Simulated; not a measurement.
Input:

Input:
```yaml
crystal:
  lattice:
    - [0.0, 3.3074064968, 3.3074064968]
    - [3.3074064968, 0.0, 3.3074064968]
    - [3.3074064968, 3.3074064968, 0.0]
  atoms:
    - { symbol: Rb, position: [0.0, 0.0, 0.0] }
    - { symbol: Cl, position: [0.5, 0.5, 0.5] }
kpoints:
  mp_grid: { grid: [5, 5, 5] }
hamiltonian:
  xc: hse06
  pseudopotentials: { kind: paw }
scf:
  n_extra_bands: 6
  occupations: { method: fixed }
output:
  eigenvalues: true
  eigenstates:
    e_range: [-9.0, 16.3]
    kpoints:
      - [0.0, 0.0, 0.0]  # VBM
      - [0.0, 0.0, 0.0]  # CBM
      - [0.0, 0.0, 0.0]  # GAMMA
      - [0.5, 0.0, 0.5]  # X
      - [0.5, 0.5, 0.5]  # L
      - [0.5, 0.25, 0.75]  # W
      - [0.375, 0.375, 0.75]  # K
      - [0.625, 0.25, 0.625]  # U
```

Output (shortened):

```
Pseudopotential: Rb, paw, valence charge 9
Pseudopotential: Cl, paw, valence charge 7
Functional definition: HSE06
davidson cushion auto → on  (no smearing: the cushion is to keep the highest requested band from converging to the state above it …
Crystal: 2 atoms, lattice volume = 72.359 Å³
Basis set: ecut = 420 eV, 1411 PW (Γ)
Bands: 14, of which v1, the nominal top of the filled ones, is band 8 counted from 1 (7 counted from 0)
Symmetry: 48 space group operations
Space group: Fm-3m (ITA 225), of the structure as read, at distance tolerance 4.2e-5 Å
k-points: 10 of 125
SCF iter   1: F=—  HF=-4350.759357 eV  |F-HF|=—  |Δ(HF+E_count)|=         —  Δρ=9.86e-4  dr2=7.86e-4  ethr=1.77e-3  ⟨swp⟩=2.2  Hψ=1070  notcnv=0
preconditioner: auto → none
iter 2 solved again at ethr=2.15e-7 eV; its pass at ethr=4.91e-6 eV (dr2=3.44e-5 eV) is discarded
SCF iter   2: F=-4350.759108 eV  HF=-4350.759115 eV  |F-HF|=6.74e-6  |Δ(HF+E_count)|=   2.42e-4  Δρ=2.38e-4  dr2=3.25e-5  ethr=2.15e-7  ⟨swp⟩=3.0  Hψ=772  notcnv=0
SCF 1 stopped early in 2 iterations: F = -4350.759108 eV  dr2 = 3.25e-5
Crystal: 2 atoms, lattice volume = 72.359 Å³
Exchange kernel: α = 0.2500, screened, ω = 0.2079 Å⁻¹, Wigner–Seitz truncation, v(0) = 1046.5004 eV·Å³, q-mesh 5×5×5, nearest image of the exchange supercell L …
Frozen-core exchange: fock
SCF iter   1: F=—  HF=-4354.022455 eV  |F-HF|=—  |Δ(HF+E_count)|=         —  Δρ=2.20e-3  dr2=3.18e-3  ethr=2.03e-6  ⟨swp⟩=7.2  Hψ=744  notcnv=0
preconditioner: auto → none
SCF iter   2: F=—  HF=-4354.021586 eV  |F-HF|=—  |Δ(HF+E_count)|=   8.69e-4  Δρ=1.06e-3  dr2=6.01e-4  ethr=2.03e-6  ⟨swp⟩=4.0  Hψ=463  notcnv=0
SCF iter   3: F=—  HF=-4354.022918 eV  |F-HF|=—  |Δ(HF+E_count)|=   1.33e-3  Δρ=3.40e-4  dr2=1.23e-4  ethr=2.03e-6  ⟨swp⟩=3.2  Hψ=408  notcnv=0
SCF iter   4: F=-4354.022885 eV  HF=-4354.022885 eV  |F-HF|=2.39e-7  |Δ(HF+E_count)|=   3.27e-5  Δρ=2.95e-5  dr2=1.40e-6  ethr=7.24e-7  ⟨swp⟩=3.0  Hψ=372  notcnv=0
SCF 2 stopped early in 4 iterations: F = -4354.022885 eV  dr2 = 1.40e-6
hybrid outer 1: dexx = +1.532e-3 eV, tail = 4.71e-6 eV
Crystal: 2 atoms, lattice volume = 72.359 Å³
Exchange kernel: α = 0.2500, screened, ω = 0.2079 Å⁻¹, Wigner–Seitz truncation, v(0) = 1046.5004 eV·Å³, q-mesh 5×5×5, nearest image of the exchange supercell L …
Frozen-core exchange: fock
SCF iter   1: F=—  HF=-4354.022887 eV  |F-HF|=—  |Δ(HF+E_count)|=         —  Δρ=2.11e-5  dr2=5.64e-7  ethr=1.47e-7  ⟨swp⟩=3.4  Hψ=348  notcnv=0
preconditioner: auto → none
iter 2 solved again at ethr=4.60e-11 eV; its pass at ethr=3.31e-9 eV (dr2=7.36e-9 eV) is discarded
SCF iter   2: F=-4354.022886 eV  HF=-4354.022886 eV  |F-HF|=3.47e-10  |Δ(HF+E_count)|=   1.24e-7  Δρ=4.20e-6  dr2=1.40e-8  ethr=4.60e-11  ⟨swp⟩=3.3  Hψ=799  notcnv=0
SCF 3 converged in 2 iterations: F = -4354.022886 eV  dr2 = 1.40e-8
hybrid outer 2: dexx = +5.935e-8 eV, tail = 2.98e-8 eV, Δε = 1.22e-3 eV (about 1.29e-4 eV left of the loop's levels)
NSCF: frozen V_eff on 8 k-points
hybrid SCF converged: 2 outer / 6 inner (+2 warm-up), last move |dexx| = 5.93e-8 eV, tail = 2.98e-8 eV
Stability not checked (fock_operator)
Free energy (F): -4354.022887 eV
Frozen-core exchange: fock
Harris-Foulkes:  -4354.022887 eV  (|F-HF|=3.47e-10)
Internal energy: -4354.022887 eV  (E = F + TS)
E sigma→0 (E₀):  -4354.022887 eV
Fermi energy:    -0.080494 eV
--- Per-component energies (eV) ---
  E_band       = -131.359065
  E_kinetic    = 354.958577
  E_local      = -814.870503  (includes V_loc(G=0)·N_el)
  E_nonlocal   = 200.820676
  E_hartree    = 223.137503
  E_xc         = -191.875323
  E_vxc        = -207.844295  (∫ρ·V_xc dr)
  E_exx        = -35.380460  (= α·E_x^exact, valence–valence)
  E_paw        = -3292.138809  (= ΣΔE_a)
  E_vpaw       = -39.938960  (= ΣTr[D̂ρ^β])
  E_aug_tail   = 0.000089  (compensation charges beyond the density's cutoff)
  E_ewald      = -798.194384
  E_core_change = -0.480252  (= ΣΔE_core)
  E_smearing   =  0.000000  (= −TS)
  E_closure    =  0.000000  (closes the sum)
  Σ components = -4354.022887   (vs F -4354.022887, Δ=0.00e0)
  [band-id]    e_kinetic+e_local+e_nonlocal+2·e_hartree+e_vxc+2·e_exx+e_vpaw+e_augmentation_tail = -131.360330   (vs E_band -131.359065, Δ=-1.26e-3)
--- Band table (eV; the first three rows and the last of 10) ---
  k-point 0: bands = ["-25.6150", "-13.1942", "-8.4946", "-8.4946", "-8.4946", "-0.0805", "-0.0805", "-0.0805", "6.1641", "9.3083", "9.3083", "9.3083", "10.3669", "10.3669"]
  k-point 1: bands = ["-25.6093", "-13.2126", "-8.4972", "-8.4972", "-8.4842", "-0.4153", "-0.2013", "-0.2013", "7.0253", "9.0575", "9.8142", "9.8142", "10.9526", "10.9526"]
  k-point 2: bands = ["-25.6002", "-13.2419", "-8.5014", "-8.5014", "-8.4678", "-0.8699", "-0.3862", "-0.3862", "8.6003", "9.1409", "11.1307", "11.1307", "12.2725", "12.2725"]
  k-point 9: bands = ["-25.5952", "-13.1847", "-8.6409", "-8.6372", "-8.4885", "-0.5776", "-0.3749", "-0.2809", "8.5025", "9.1831", "10.5820", "11.4151", "12.4583", "12.5954"]
```

Cost: roughly 50 core-seconds on shared cores.

The points marked VBM and CBM come from a semilocal run.

The r²SCAN relaxation kept the symmetry of its start; phonons on a q-mesh show no instability. Spin–orbit coupling is left out wherever it is not named.

Potentials: the later of the program's two PAW sets.

The program is a plane-wave DFT code.
